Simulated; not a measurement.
A run. Input:

Input:
```yaml
crystal:
  lattice:
    - [2.1881495499, 1.2633287317, 7.1988303594]
    - [-2.1881495499, 1.2633287317, 7.1988303594]
    - [0.0, -2.5266574634, 7.1988303594]
  atoms:
    - { symbol: Zn, position: [0.4992703755, 0.4992703755, 0.4992703755] }
    - { symbol: Cd, position: [0.0017047673, 0.0017047673, 0.0017047673] }
    - { symbol: Te, position: [0.1296092151, 0.1296092151, 0.1296092151] }
    - { symbol: Te, position: [0.6194296421, 0.6194296421, 0.6194296421] }
kpoints:
  mp_grid: { grid: [8, 8, 8] }
  band_path:
    path:
      - [[0.0, 0.0, 0.0], [0.5, 0.5, 0.5], [0.8128019785, 0.1871980215, 0.5]]  # Γ-T-H_2
      - [[0.5, -0.1871980215, 0.1871980215], [0.5, 0.0, 0.0], [0.0, 0.0, 0.0], [0.3435990107, -0.3435990107, 0.0]]  # H_0-L-Γ-S_0
      - [[0.6564009893, 0.0, 0.3435990107], [0.5, 0.0, 0.5], [0.0, 0.0, 0.0]]  # S_2-F-Γ
      - [VBM, CBM]
    npoints: 16
basis: { xc_grid: 2 }
hamiltonian:
  xc: lda
  pseudopotentials: { kind: paw }
scf:
  n_extra_bands: 8
  convergence: { dr2_threshold: 0.0000000001 }
  occupations: { method: fixed }
checkpoint: { write: static.run }
output:
  forces: true
  stress: true
  eigenvalues: true
  cutoff_correction: 700 eV
  dos:
    e_range: [-15.0, 12.0]
    de: 0.05
    nscf_kmesh: { grid: [11, 11, 11] }
    projected: { site_lists: { cell: [Cd, Te, Zn] } }
```

Output (shortened):

```
basis.fft_grid_basis auto: the FFT boxes are laid along the combinations [[1, 0, -1], [0, 1, -1], [0, 0, 1]] of the cell's own vectors, 4.376, 4.376 and 7.629 …
Pseudopotential: Zn, paw, valence charge 12
Pseudopotential: Cd, paw, valence charge 20
Pseudopotential: Te, paw, valence charge 16
Functional definition: SPW92
Crystal: 4 atoms, lattice volume = 119.401 Å³
Basis set: ecut = 420 eV, 2383 PW (Γ), FFT grids on a1−a3, a2−a3, a3, exchange–correlation on 60×60×108 points (8 copies of the dense FFT grid, shifted against one another)
Bands: 40, of which v1, the nominal top of the filled ones, is band 32 counted from 1 (31 counted from 0)
Symmetry: 6 space group operations
Space group: R3m (ITA 160), of the structure as read, at distance tolerance 4.9e-5 Å
k-points: 65 of 512 (time reversal used)
SCF iter   1: F=—  HF=-25019.988909 eV  |F-HF|=—  |Δ(HF+E_count)|=         —  Δρ=5.79e-3  dr2=2.65e-2  ethr=1.77e-3  ⟨swp⟩=5.0  Hψ=8605  notcnv=0  defer=389
preconditioner: auto → Resta (q_TF=auto, 2.459 Å⁻¹)
SCF iter   2: F=—  HF=-25019.980572 eV  |F-HF|=—  |Δ(HF+E_count)|=   8.34e-3  Δρ=2.46e-3  dr2=5.47e-3  ethr=4.14e-5  ⟨swp⟩=2.0  Hψ=4399  notcnv=0  defer=390
SCF iter   3: F=—  HF=-25019.979925 eV  |F-HF|=—  |Δ(HF+E_count)|=   6.47e-4  Δρ=1.05e-3  dr2=8.21e-4  ethr=8.54e-6  ⟨swp⟩=3.0  Hψ=4341  notcnv=0  defer=390
SCF iter   4: F=—  HF=-25019.979805 eV  |F-HF|=—  |Δ(HF+E_count)|=   1.20e-4  Δρ=4.50e-4  dr2=2.04e-4  ethr=1.28e-6  ⟨swp⟩=2.0  Hψ=3303  notcnv=0  defer=390
SCF iter   5: F=—  HF=-25019.979755 eV  |F-HF|=—  |Δ(HF+E_count)|=   5.01e-5  Δρ=1.20e-4  dr2=2.78e-5  ethr=3.19e-7  ⟨swp⟩=2.0  Hψ=2968  notcnv=0  defer=345
SCF iter   6: F=—  HF=-25019.979762 eV  |F-HF|=—  |Δ(HF+E_count)|=   6.74e-6  Δρ=5.19e-5  dr2=4.52e-6  ethr=4.35e-8  ⟨swp⟩=2.0  Hψ=3402  notcnv=0  defer=202
SCF iter   7: F=—  HF=-25019.979759 eV  |F-HF|=—  |Δ(HF+E_count)|=   2.89e-6  Δρ=1.09e-5  dr2=1.73e-7  ethr=7.06e-9  ⟨swp⟩=2.0  Hψ=3094  notcnv=0  defer=171
SCF iter   8: F=—  HF=-25019.979759 eV  |F-HF|=—  |Δ(HF+E_count)|=   5.74e-8  Δρ=2.33e-6  dr2=6.90e-9  ethr=2.71e-10  ⟨swp⟩=2.0  Hψ=4304  notcnv=0  defer=171
SCF iter  10: F=-25019.979759 eV  HF=-25019.979759 eV  |F-HF|=2.18e-11  |Δ(HF+E_count)|=  2.18e-11  Δρ=2.02e-7  dr2=9.16e-11  ethr=1.00e-12  ⟨swp⟩=12.2  Hψ=16165  notcnv=0
SCF 1 converged in 10 iterations: F = -25019.979759 eV  dr2 = 9.16e-11
NSCF: frozen V_eff on 32 k-points
NSCF: frozen V_eff on 32 k-points
NSCF: frozen V_eff on 32 k-points
NSCF: frozen V_eff on 10 k-points
NSCF: frozen V_eff on 5 k-points
NSCF: frozen V_eff on 3 k-points
NSCF: frozen V_eff on 3 k-points
NSCF: frozen V_eff on 3 k-points
NSCF: frozen V_eff on 3 k-points
NSCF: frozen V_eff on 3 k-points
NSCF: frozen V_eff on 132 k-points
NSCF: frozen V_eff on 146 k-points
SCF converged after 10 iterations
Free energy (F): -25019.979759 eV
Harris-Foulkes:  -25019.979759 eV  (|F-HF|=2.18e-11)
Internal energy: -25019.979759 eV  (E = F + TS)
E sigma→0 (E₀):  -25019.979759 eV
Estimated correction to a cutoff of 700 eV: -0.006572 eV
Fermi energy:    7.643525 eV
--- Per-component energies (eV) ---
  E_band       = -1047.997985
  E_kinetic    = 1001.825053
  E_local      = -8655.011960  (includes V_loc(G=0)·N_el)
  E_nonlocal   = 47.881962
  E_hartree    = 4373.893374
  E_xc         = -559.205778
  E_vxc        = -485.315683  (∫ρ·V_xc dr)
  E_paw        = -14724.078119  (= ΣΔE_a)
  E_vpaw       = -1705.163361  (= ΣTr[D̂ρ^β])
  E_aug_tail   = -0.000754  (compensation charges beyond the density's cutoff)
  E_ewald      = -6508.964570
  E_core_change = 3.681033  (= ΣΔE_core)
  E_smearing   =  0.000000  (= −TS)
  E_closure    =  0.000000  (closes the sum)
  Σ components = -25019.979759   (vs F -25019.979759, Δ=0.00e0)
  [band-id]    e_kinetic+e_local+e_nonlocal+2·e_hartree+e_vxc+e_vpaw+e_augmentation_tail = -1047.997995   (vs E_band -1047.997985, Δ=-9.44e-6)
--- Forces (eV/Å), atoms counted from 1 ---
  atom   1  Zn     0.00000000     0.00000000     0.00019395
  atom   2  Cd     0.00000000     0.00000000    -0.00067070
  atom   3  Te     0.00000000     0.00000000    -0.00086259
  atom   4  Te     0.00000000     0.00000000     0.00133886
  max |Σ_I F_I| component: 4.73e-7 eV/Å
--- Stress (GPa, compression-positive) ---
       -0.000992       0.000000       0.000000
        0.000000      -0.000992       0.000000
        0.000000       0.000000      -0.001641
  P = ⅓ Tr σ = -0.0012 GPa (-0.012 kbar)
--- Band table (eV; the first three rows and the last of 65) ---
  k-point 0: bands = ["-94.4430", "-55.5862", "-55.5846", "-55.5846", "-28.7123", "-28.7123", "-28.7095", "-28.7003", "-28.7003", "-28.4786", "-28.4697", "-28.4697", "-28.4537", "-28.4537", "-4.2707", "-3.5416", "-0.8361", "-0.8361", "-0.6223", "-0.5798", …
  k-point 1: bands = ["-94.4430", "-55.5862", "-55.5846", "-55.5846", "-28.7123", "-28.7121", "-28.7093", "-28.7004", "-28.7003", "-28.4785", "-28.4697", "-28.4697", "-28.4537", "-28.4536", "-4.1869", "-3.5076", "-0.8211", "-0.8109", "-0.6188", "-0.5783", …
  k-point 2: bands = ["-94.4430", "-55.5862", "-55.5846", "-55.5846", "-28.7124", "-28.7117", "-28.7091", "-28.7005", "-28.7002", "-28.4783", "-28.4699", "-28.4696", "-28.4537", "-28.4532", "-3.9638", "-3.4340", "-0.7880", "-0.7462", "-0.6172", "-0.5700", …
  k-point 64: bands = ["-94.4430", "-55.5862", "-55.5846", "-55.5846", "-28.7123", "-28.7123", "-28.7095", "-28.7003", "-28.7003", "-28.4786", "-28.4697", "-28.4697", "-28.4537", "-28.4537", "-4.0707", "-3.7769", "-0.8353", "-0.8353", "-0.7420", "-0.5786", …
```

Cost: about 2.3 core-minutes (a rough figure) on shared cores.

The first step of the workflow began from a Materials Project structure, measured or hypothetical; the Crystallography Open Database copy checked does not list it. Whether it is the stable phase at ambient conditions was not checked. Symmetry was held in the LDA relaxation; of distortions, only those at the zone centre were tested. Spin–orbit coupling is left out wherever it is not named.

Potentials: the later of the program's two PAW sets.

The program is a plane-wave DFT code.
